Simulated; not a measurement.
CoSi$_{2}$ (fluorite or antifluorite type), relaxed with r²SCAN (plane waves, PAW): a = 5.315 Å, b = 5.315 Å, c = 5.315 Å, α = 90.00°, β = 90.00°, γ = 90.00°.

| Quantity | Result |
|---|---|
| ΔH_f (eV/atom) | -0.40 |
| B₀ by P(V) fit (GPa) | 197 |

### Question
The same phase is relaxed and computed with PBE in the same code. What are the cell and these values now?

### Answer
a = b = c = 5.3603 Å, α = β = γ = 90.00°.

* **ΔH_f (eV/atom)**: -0.46
* **B₀ by P(V) fit (GPa)**: 178

All cells were relaxed under the symmetry of their starts (and spin orders); stability against distortions was not tested throughout. Rows with no word on spin ran without spin polarisation.

Potentials: the earlier of the program's two PAW sets.

The program is a plane-wave DFT code.

Formation energies count from the lowest solids of the elements computed at the same level, not from gases.
